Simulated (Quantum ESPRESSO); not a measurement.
**Quadrupole interaction in ZrZnF₆**

```xyz
8
Lattice="0.0000 4.0289 4.0289 4.0289 0.0000 4.0289 4.0289 4.0289 0.0000" Properties=species:S:1:pos:R:3 pbc="T T T"
Zr     0.0000     0.0000     0.0000
Zn     4.0289     4.0289     4.0289
F      2.0133     4.0289     4.0289
F      6.0445     4.0289     4.0289
F      4.0289     2.0133     4.0289
F      4.0289     6.0445     4.0289
F      4.0289     4.0289     2.0133
F      4.0289     4.0289     6.0445
```
Geometry: a computed entry of the Materials Project; it was not checked against measured cells. It is ZrZnF6 in Fm-3m; whether this form has been observed was not checked. Stability against distortions was not tested. Forces on the atoms reach 0.13 eV/Å at this level. The run has no spin polarisation.

Computed: field gradients by the PAW reconstruction of the field gradient on a scalar-relativistic PBE ground state (a modified build of Quantum ESPRESSO, JTH datasets), 22.5 Ha, k-mesh 5×5×5 through Γ.

| site | site symmetry | Vzz (a.u.) | η_Q | ∣C_Q∣ (MHz) |
|---|---|---|---|---|
| Zr (atom 1) | m-3m | 0 | – | 0 (⁹¹Zr) |
| Zn (atom 2) | m-3m | 0 | – | 0 (⁶⁷Zn) |
| F (atoms 3, 4, 5, 6, 7, 8) | 4mm | 0.825 | 0.00 | – |

Quadrupole moments taken as inputs (sizes, barn, from the tables of PySCF and pymatgen): ⁹¹Zr 0.176, ⁶⁷Zn 0.15.

Convention: |Vzz| is the largest principal value, η_Q = (Vxx − Vyy)/Vzz, |C_Q| = |eQVzz/h|. Cores are frozen. Against all-electron runs on small test molecules, this scheme's |Vzz| missed by −6 to +4 % (−29 % in KF) on F.
